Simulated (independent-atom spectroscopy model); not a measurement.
# Ti₂Ga: X-ray fluorescence

Material: Ti₂Ga, density 5.674 g/cm³ (from a cell in the Crystallography Open Database). Calculated with the Sherman equation for a thick sample under monochromatic light: primary fluorescence only, ideal detector. Only a fixed set of main lines is modelled (Kα, Kβ; from Sc Lℓ, Lη, Lα, Lβ1-4,6,15, Lγ1-3; from Gd Mα and Mβ, which are rough), and Siegbahn partners within 80 eV are merged at their weighted mean. Lines under 1 keV or 0.3 % are left out.

Conditions: 8.048 keV photons, incidence 60°, take-off 40° from the surface.

```
energy (keV)  assignment  relative intensity  depth (μm)
       4.509    Ti Kα1,2               100.0         3.9
       4.932    Ti Kβ1,3                15.1         4.5
```

The depth is the 1/e sampling depth of each line in this geometry.

No peak is listed for Ga: its lines are not excited, lie outside the range or fall under the cut.
